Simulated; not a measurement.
**Is this B2P stable against decomposition?**

Computed with DFT PBE, scalar-relativistic, plane waves, PAW. Settings: cutoff 420 eV, Γ-centred meshes spaced at most about 0.3 Å⁻¹, and about 0.25 Å⁻¹ or finer for metals (2π included), Gaussian smearing. No spin polarisation.

Energies over the elements count from the elements' standard structures at the same level, with no fitted energy shifts. The references include black phosphorus.

These are static total energies at zero pressure. In B2P Cmmm an odd number of electrons in the primitive cell allows no gap without spin; a larger cell or a magnetic state could open one. The reference form of P is held partly by dispersion forces, which this level lacks.

The competitors are the elements and 2 reference phases of this chemical system (from databases or known types: B6P, BP), relaxed at the same level; other known phases may be missing.

The candidate was reached from: 3-, 4-connected net, elements by coordination, changed on relaxing.

```yaml
crystal:
  lattice:
    - [1.51175, -3.31922, 0.00000]
    - [1.51175, 3.31922, 0.00000]
    - [0.00000, 0.00000, 3.16371]
  atoms:
    - { symbol: B, position: [0.19394, 0.80606, 0.00000] }
    - { symbol: B, position: [0.80606, 0.19394, 0.00000] }
    - { symbol: P, position: [0.00000, 0.00000, 0.50000] }
```

The lowest competing mixture at this composition:

| phase | space group | source | share of atoms | ΔE_f (eV/atom) |
| --- | --- | --- | --- | --- |
| BP | F-43m (No. 216) | Materials Project | 0.5333 | -0.429 |
| B6P | R-3m (No. 166) | Materials Project | 0.4667 | -0.297 |

**Question.** What are the hull's energy here, the candidate's formation energy and its margin?

**Answer.** The hull lies at -0.367 eV/atom, the weighted sum of the last column. The candidate has 0.405 eV/atom, which is 0.77 eV/atom above it. The candidate matches no cell in the subsets of the Crystallography Open Database and the Materials Project at hand. A phase this far over the hull is unlikely to be made. It holds B–B chains (shortest 1.69 Å).
